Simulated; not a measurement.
# BaSr: course of a relaxation

These are results of DFT r2SCAN, scalar-relativistic, plane waves, PAW, not measurements. Run with 500 eV cutoff, 10×10×10 k-mesh, Gaussian smearing of 0.10 eV, no spin polarisation.

What was changed in BaZn: Zn → Sr on all its sites, cell and atoms relaxed.

Input:

```yaml
crystal:
  lattice:
    - [4.6831641492, 0.0, 0.0]
    - [0.0, 4.6831641492, 0.0]
    - [0.0, 0.0, 4.6831641492]
  atoms:
    - { symbol: Ba, position: [0.0, 0.0, 0.0] }
    - { symbol: Sr, position: [0.5, 0.5, 0.5] }
basis:
  ecutwfc: 500
kpoints:
  mp_grid: { grid: [10, 10, 10] }
hamiltonian:
  xc: r2scan
scf:
  occupations: { method: gaussian, width: 0.1 }
output:
  forces: true
  stress: true
  eigenvalues: true
relax:
  adjacent_minimum: "off"
  f_tol: 0.01
  max_steps: 60
  cell: { stress_tol: 0.1 }
```

F is the free energy. Steps run on the plane waves of an earlier cell, but the last one, and at times one on the way, on a freshly chosen basis, so a repeated geometry can differ a little in energy.

Steps:

| step | F − F(1) (eV) | largest force component (eV/Å) | V (Å³/atom) | P (GPa) |
| --- | --- | --- | --- | --- |
| 1 | 0.0000 | 0.000 | 51.356 | 2.05 |
| 2 | -0.0629 | 0.000 | 54.464 | 1.23 |
| 3 | -0.1056 | 0.000 | 59.874 | 0.12 |
| 4 | -0.1060 | 0.000 | 60.813 | -0.04 |
| 5 | -0.1068 | 0.000 | 60.813 | -0.03 |

Relaxed structure:

```
CELL_PARAMETERS angstrom
4.95461 0.00000 0.00000
0.00000 4.95461 0.00000
0.00000 0.00000 4.95461
ATOMIC_POSITIONS crystal
Ba 0.00000 0.00000 0.00000
Sr 0.50000 0.50000 0.50000
```

Symmetry: Pm-3m, No. 221, cubic system. Conventional cell: a = 4.955 Å, b = 4.955 Å, c = 4.955 Å, α = 90.00°, β = 90.00°, γ = 90.00°. Around Ba (site symmetry m-3m) lie 8 Sr at 4.29 Å. Sr (site symmetry m-3m) is surrounded by 8 Ba at 4.29 Å.

The run converged. The run took about 80 core-seconds.